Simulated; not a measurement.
# Polymorphs of Sc2GaN

Computed with DFT PBE, scalar-relativistic, plane waves, PAW. Settings: cutoff 420 eV, Γ-centred meshes spaced at most about 0.3 Å⁻¹, and about 0.25 Å⁻¹ or finer for metals (2π included), Gaussian smearing. No spin polarisation.

Formation energies are uncorrected and refer to the elements' standard structures at the same level (N₂ as a molecule).

All energies are static (0 K, no zero-point motion). The comparison covers the computed candidates alone.

Invented guesses were relaxed alike, and ends that match in structure were merged. ΔE counts from the first row. Coordination counts Ga or Sc atoms around N (for each partner element, those within 1.25 times its shortest distance or 1.15 times the sum of covalent radii, where it is the nearest in units of that sum or under 1.3; a plus sign parts groups by distance over the sum of covalent radii). The ends were matched against large subsets of the Crystallography Open Database and the Materials Project, so a missing match doesn't prove that a structure is unreported.

```
#          reached from  type and space group  atoms  Å³/atom  coordination  ΔE (meV/atom)  gap on mesh (eV)  in databases
1   NaBiTe2 type (R-3m)        R-3m (No. 166)      4     15.9           N 6              0              0.00      no match
2     Mo2CN type (Pmm2)         Pmm2 (No. 25)      4     16.3           N 6            387              0.00      no match
3  CdSnAs2 type (P-4m2)       P-4m2 (No. 115)      4     19.8           N 4            407              0.00      no match
4           random cell      P4/nmm (No. 129)      8     18.1           N 4            842              0.00      no match
5           random cell         Cmmm (No. 65)      4     21.2         N 2+2           1357              0.00      no match
```

The lowest: Space group R-3m (No. 166), trigonal, a = 3.229 Å, c = 21.105 Å. Around Sc lie 3 N at 2.23 Å, 3 Ga at 2.95 Å and 9 Sc at 3.09–3.23 Å; around Ga lie 6 Sc at 2.95 Å and 6 Ga at 3.23 Å; N is surrounded by 6 Sc at 2.23 Å. Its energy over the elements is −1.21 eV/atom. A negative formation energy is needed for stability but isn't enough: competing phases decide. An observed structure of this formula, if there is one, may be missing.

Space group R-3m:H (No. 166). a = 3.229 Å, b = 3.229 Å, c = 21.105 Å, α = 90.00°, β = 90.00°, γ = 120.00°
| atom | site | symmetry | x | y | z |
| --- | --- | --- | --- | --- | --- |
| Sc | 6c | 3m | 0.3333 | 0.6667 | 0.8917 |
| Ga | 3a | -3m | 0.0000 | 0.0000 | 0.0000 |
| N | 3b | -3m | 0.6667 | 0.3333 | 0.8333 |

The second: Space group Pmm2 (No. 25), orthorhombic, a = 2.917 Å, b = 3.127 Å, c = 7.147 Å. Around Sc on its first site lie 2 N at 2.22 Å, 6 Sc at 2.92–3.13 Å and 4 Ga at 2.96 Å; Sc on its second site has 4 N at 2.31 Å, 6 Sc at 2.92–3.13 Å and 2 Ga at 2.94 Å; Ga is surrounded by 2 Ga at 2.92 Å, 6 Sc at 2.94–2.96 Å and 2 Ga at 3.13 Å; N has 6 Sc at 2.22–2.31 Å. Counting Ga or Sc atoms around N, the first and the second both have N 6. Cells relaxed within their symmetry can be saddle points. Some types were kept out of the candidates beforehand, so the set may lack a known form.
